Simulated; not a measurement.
A starting guess for Si:

```xyz
8
Lattice="-3.3180 3.3180 3.3180 3.3180 -3.3180 3.3180 3.3180 3.3180 -3.3180" Properties=species:S:1:pos:R:3 pbc="T T T"
Si     0.6656     0.6656     0.6656
Si    -0.6656     2.6524     0.6656
Si     0.6656    -0.6656     2.6524
Si     2.6524     0.6656    -0.6656
Si     2.6524     2.6524     2.6524
Si     0.6656     3.9836    -0.6656
Si    -0.6656     0.6656     3.9836
Si     3.9836    -0.6656     0.6656
```

### Question
What pressure and largest force component does DFT-PBE with PAW potentials find here?

### Answer
1.6 GPa and 0.14 eV/Å.

### Question
Cell and atoms are relaxed under the start's symmetry. What changes?

### Answer
The volume grows by 1.2 % and the energy changes by -2 meV/atom; space group Ia-3. Structure at the end of this first relaxation, on a coarse k-mesh:
```xyz
8
Lattice="-3.3311 3.3311 3.3311 3.3311 -3.3311 3.3311 3.3311 3.3311 -3.3311" Properties=species:S:1:pos:R:3 pbc="T T T"
Si     0.6740     0.6740     0.6740
Si    -0.6740     2.6571     0.6740
Si     0.6740    -0.6740     2.6571
Si     2.6571     0.6740    -0.6740
Si     2.6571     2.6571     2.6571
Si     0.6740     4.0051    -0.6740
Si    -0.6740     0.6740     4.0051
Si     4.0051    -0.6740     0.6740
```

The workflow started from an entry of the Crystallography Open Database (COD), which files this formula under 3 space groups. It is not the phase usual at ambient conditions (space group No. 227). The PBE relaxation kept the symmetry of its start; its stability against distortions is not shown here.

Potentials: the earlier of the program's two PAW sets.
